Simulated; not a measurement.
CuI (zinc blende, F-43m) at seven volumes, LDA (plane waves, PAW), scaled uniformly. One row is withheld.

```tsv
V (Å³/atom)	P (GPa)	gap on the k-mesh (eV)
22.913	?	?
23.669	4.11	1.42
24.424	1.87	1.32
25.180	0.00	1.22
25.935	-1.56	1.13
26.690	-2.85	1.05
27.446	-3.92	0.98
```

Fit the shown pressures and predict the withheld one.

P = (3/2)B₀(x^(7/2) − x^(5/2))[1 + (3/4)(B′ − 4)(x − 1)] with x = (V₀/V)^(2/3). Least squares on the six rows gives V₀ = 25.179 Å³/atom, B₀ = 56.7 GPa, B′ = 5.13. At V = 22.913, x = 1.0649 and P = 6.81 GPa. The run itself gave 6.81 GPa.

Do the same for the gap.

A parabola in y = ln(V/V₀) gives E_g = 1.22 + (-3.1)y + (3)y² eV; at y = -0.0943 that is 1.54 eV. The run gave 1.53 eV.

The LDA relaxation kept the symmetry of its start; phonons on a q-mesh show no instability. No spin polarisation was allowed. The volume moved by -17 % from the start of the relaxation. Spin–orbit coupling is left out wherever it is not named.

Potentials: the later of the program's two PAW sets.
